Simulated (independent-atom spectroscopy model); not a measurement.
**TiFeH₂: X-ray fluorescence**

Material: TiFeH₂, density 5.646 g/cm³ (from a cell in the Crystallography Open Database). Calculated with the Sherman equation for a thick sample under monochromatic light: primary fluorescence only, ideal detector. Only a fixed set of main lines is modelled (Kα, Kβ; from Sc Lℓ, Lη, Lα, Lβ1-4,6,15, Lγ1-3; from Gd Mα and Mβ, which are rough), and Siegbahn partners within 80 eV are merged at their weighted mean. Lines under 1 keV or 0.3 % are left out.

Conditions: 17.479 keV photons, incidence 30°, take-off 60° from the surface.

```tsv
energy (keV)	assignment	relative intensity	depth (μm)
4.509	Ti Kα1,2	43.2	7.7
4.932	Ti Kβ1,3	6.7	9.1
6.400	Fe Kα1,2	100.0	6.1
7.058	Fe Kβ1,3	16.4	7.4
```

The depth is the 1/e sampling depth of each line in this geometry.

Question: How do the shares of the listed intensity compare with the atomic fractions?

Answer: Fe: 70.0 % of the intensity, 25.0 % of the atoms; Ti: 30.0 % of the intensity, 25.0 % of the atoms. Excitation, fluorescence yield and absorption in the matrix differ from line to line. No peak is listed for H (not excited, outside the range or under the cut).
